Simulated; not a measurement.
**Is this BaH stable against decomposition?**

These are results of DFT PBE, scalar-relativistic, plane waves, PAW, not measurements. All cells share a 420 eV cutoff and Γ-centred k meshes spaced at most about 0.3 Å⁻¹ (about 0.25 or finer for metals, 2π included). No spin polarisation.

The zero of energy is the elements' standard structures at the same level (H₂ as a molecule); no fitted shifts are applied.

These are static total energies at zero pressure. With hydrogen, zero-point motion can shift formation energies by some tens of meV/atom.

The competitors are the elements and 1 reference phase of this chemical system (from databases or known types: BaH2), relaxed at the same level; other known phases may be missing.

The candidate was reached from: TiAs type (P6_3/mmc).

```cif
data_structure
_symmetry_space_group_name_H-M 'P 1'
_symmetry_Int_Tables_number 1
_cell_length_a 4.1980
_cell_length_b 4.1980
_cell_length_c 13.2119
_cell_angle_alpha 90.000
_cell_angle_beta 90.000
_cell_angle_gamma 120.000
_cell_volume 201.64
loop_
_atom_site_label
_atom_site_type_symbol
_atom_site_fract_x
_atom_site_fract_y
_atom_site_fract_z
_atom_site_occupancy
Ba1 Ba 0.00000 0.00000 0.00000 1
Ba2 Ba 0.00000 0.00000 0.50000 1
Ba3 Ba 0.33333 0.66667 0.75000 1
Ba4 Ba 0.66667 0.33333 0.25000 1
H1 H 0.33333 0.66667 0.11765 1
H2 H 0.66667 0.33333 0.61765 1
H3 H 0.33333 0.66667 0.38234 1
H4 H 0.66667 0.33333 0.88235 1
```

Problem. Into what would it decompose?

Solution. Its formation energy is -0.259 eV/atom. The lowest competing mixture at this composition is this:

```json
{"phase": "Ba", "space group": "-", "source": "element", "share of atoms": "0.2500", "ΔE_f (eV/atom)": "-0.0014"}
{"phase": "BaH2", "space group": "Pnma (No. 62)", "source": "Materials Project", "share of atoms": "0.7500", "ΔE_f (eV/atom)": "-0.511"}
```

The lowest database cell of Ba (-0.0014) lies slightly below the reference, hence the non-zero entry.

The mixture lies at -0.384 eV/atom, and the candidate lies 125 meV/atom above it. The candidate matches no cell in the subsets of the Crystallography Open Database and the Materials Project at hand. It is metastable at best. Whether it is a true minimum wasn't tested by phonons.
